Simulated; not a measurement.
V (bcc (W type)), relaxed and computed with several functionals (plane waves, PAW).

```
functional       a (Å)
----------  ----------
r²SCAN+D4        2.978
PBE              2.997
LDA              2.926
r²SCAN           2.984
PBE+D3(BJ)       2.950
PBEsol      (withheld)
```

**Question.** Complete the blanks.

**Answer.** 
- PBEsol, a (Å): 2.958

Began spin-polarised and lost the moments: V, bcc (W type) with r²SCAN+D4; V, bcc (W type) with PBE; V, bcc (W type) with LDA; V, bcc (W type) with r²SCAN; V, bcc (W type) with PBE+D3(BJ); V, bcc (W type) with PBEsol. All cells were relaxed under the symmetry of their starts (and spin orders); stability against distortions was not tested throughout.

Potentials: the earlier of the program's two PAW sets. The files were generated under PBE; for other functionals the program regenerates the frozen cores, and for LDA and PBEsol the local potential too.

The program is a plane-wave DFT code.
